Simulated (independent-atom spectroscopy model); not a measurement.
# X-ray reflectivity of Si / Rh / LiF / GaN / SiC

Model calculation of the specular X-ray reflectivity by Parratt recursion with Névot-Croce roughness and Henke factors; no beam divergence or background; θ is the grazing angle of incidence, not 2θ. Photon energy 8047.8 eV; layers from the top.

```csv
layer,density (g/cm³),thickness (nm),roughness of its top (nm)
Si,2.24,9.39,0.92
Rh,10.9,1.66,0.55
LiF,2.31,26.8,0.55
GaN,5.99,14.4,0.3
SiC,3.21,substrate,0.78
```

(θ (°), log₁₀ R): (0.070, -0.01), (0.090, -0.01), (0.110, -0.01), (0.130, -0.01), (0.150, -0.02), (0.170, -0.02), (0.190, -0.03), (0.210, -0.04), (0.230, -0.09), (0.250, -0.06), (0.270, -0.07), (0.290, -0.18), (0.310, -0.77), (0.330, -0.27), (0.350, -0.30), (0.370, -0.56), (0.390, -1.21), (0.410, -3.52), (0.430, -1.75), (0.450, -1.59), (0.470, -1.50), (0.490, -1.23), (0.510, -1.10), (0.530, -1.22), (0.550, -1.69), (0.570, -2.10), (0.590, -1.54), (0.610, -1.33), (0.630, -1.39), (0.650, -1.60), (0.670, -1.84), (0.690, -1.97), (0.710, -2.10), (0.730, -2.24), (0.750, -2.17), (0.770, -1.98), (0.790, -1.88), (0.810, -1.94), (0.830, -2.17), (0.850, -2.59), (0.870, -2.69), (0.890, -2.34), (0.910, -2.15), (0.930, -2.13), (0.950, -2.20), (0.970, -2.29), (0.990, -2.38), (1.010, -2.53), (1.030, -2.68), (1.050, -2.65), (1.070, -2.48), (1.090, -2.38), (1.110, -2.42), (1.130, -2.61), (1.150, -2.95), (1.170, -3.21), (1.190, -3.06), (1.210, -2.88), (1.230, -2.81), (1.250, -2.82)

The reflectivity stays below one half from 0.35° on. Away from its ends the grid shows 8 minima deeper than 0.02 in log₁₀ R, and log₁₀ R is -2.8 at 1.25°.
